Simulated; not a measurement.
With PBEsol (plane waves, PAW), MoN2 in the trigonal phase (R3m; Mo on 3a, N on 3a, N on 3a) relaxes to a = 2.971 Å, c = 13.464 Å. N on 3a has 3 nearest neighbours from 2.03 Å (trigonal pyramidal); N on 3a has 3 nearest neighbours from 2.03 Å (trigonal pyramidal). Against the elements it lies at 0.35 eV/atom, with no fitted shifts.

Electronic character: metallic (no gap). The magnetic state found is ferromagnetic. The net moment is 0.29 μB per atom.

The start of the workflow was typed in or built on a structure type; neither database checked (COD, Materials Project) lists it. Whether it is the stable phase at ambient conditions was not checked. The PBEsol relaxation kept the symmetry of its start; its stability against distortions is not shown here. Spin order of the final state: ferromagnetic, the only order run, not a proven ground state. The cell computed holds one magnetic atom, so no antiferromagnetic order was within reach. Its formation energy is positive at this level, so the cell may be metastable or incomplete. No Hubbard U is applied. A crystal of weakly bound layers computed without a dispersion correction: the cell and the soft elastic constants depend strongly on that. The references are the lowest solids computed at this level, not always the standard phases (solids in place of the gases). Spin–orbit coupling is left out wherever it is not named.

Potentials: the later of the program's two PAW sets.
